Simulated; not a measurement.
Starting cell, AlGaAs$_{2}$ (space group R3m):

```xyz
4
Lattice="2.0040 1.1570 6.5446 -2.0040 1.1570 6.5446 0.0000 -2.3140 6.5446" Properties=species:S:1:pos:R:3 pbc="T T T"
Al     0.0000     0.0000    19.6291
Ga     0.0000     0.0000     9.8200
As     0.0000     0.0000     2.4539
As     0.0000     0.0000    12.2732
```

In each cell atom 3 (As, nearest neighbour Ga at 2.455 Å; its periodic images, 4.0 Å or more away, move with it) moves by s·(1.000, 0.000, 0.000) (along Cartesian x), the rest being held.

All values below come from PBEsol (plane waves to 420 eV, PAW, scalar-relativistic). k mesh 8×8×8 (Γ-centred), Fermi-Dirac smearing 0.05 eV. The energy includes the smearing's −TS. AlGaAs2 was relaxed with its symmetry unable to fall. This structure of AlGaAs2 comes from the Materials Project and wasn't matched to a measured cell, so whether it has been observed is unchecked. ΔE is measured from the undisplaced structure.

| s (Å) | ΔE (meV/cell) |
|---|---|
| -0.490 | 1146 |
| -0.392 | 719 |
| -0.294 | 399 |
| -0.196 | withheld |
| -0.098 | 44 |
| 0.000 | 0 |
| 0.098 | 44 |
| 0.196 | withheld |
| 0.294 | 399 |
| 0.392 | 719 |
| 0.490 | 1146 |

Q: Fit an even polynomial form (powers 2, 4) to the given rows and predict ΔE at s = -0.196.

A: Least squares on the 9 given rows: ΔE = (4521)·s² + (1046)·s⁴, in meV/cell with s in Å; root-mean-square residual 0.4 meV/cell. At -0.196 the fit gives 175 meV/cell; the calculation gives 175 meV/cell, the same to the digits shown. The quadratic term alone would give 174 meV/cell.

(A displaced cell: forces are minus the slopes of the energy, force constants its curvatures, and phonons follow from these.)
